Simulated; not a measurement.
The relaxed structure here is a generated cell of NiSb: the first start was made by a random draw of sites in a space group, and the end was not matched to a known phase here, so it may be hypothetical.

One starting cell of NiSb (a randomly generated symmetric cell of NiSb (space group No. 69)) was relaxed twice with the program (plane waves, PAW, scalar-relativistic): with PBEsol at 420 eV and with PBE at 420 eV. The PBEsol result:

```
CELL_PARAMETERS angstrom
      2.96667     0.00000     0.00000
      0.00000     3.11719     0.00000
      0.00000     0.00000     3.99777
ATOMIC_POSITIONS crystal
  Ni 0.00000 0.50000 0.50000
  Sb 0.00000 0.00000 0.00000
```

```json
[
 {"quantity": "space group", "PBEsol": "Pmmm", "PBE": "Pmmm"},
 {"quantity": "volume (Å³/atom)", "PBEsol": "18.49", "PBE": "19.48"},
 {"quantity": "a (Å)", "PBEsol": "2.967", "PBE": "3.026"},
 {"quantity": "b (Å)", "PBEsol": "3.117", "PBE": "3.178"},
 {"quantity": "c (Å)", "PBEsol": "3.998", "PBE": "4.051"},
 {"quantity": "gap (eV, no spin-orbit coupling)", "PBEsol": "0.00", "PBE": "0.00"}
]
```

Both levels end in the same structure; PBE's volume is 5.4 % larger. Neither column is exact.

No spin polarisation in the result. The relaxed primitive cell holds an odd number of electrons. A magnetic state may lie lower.

The run could not lose the symmetry of its start: the end is stationary, and may be a saddle point rather than a minimum.

The program is an electronic-structure code.
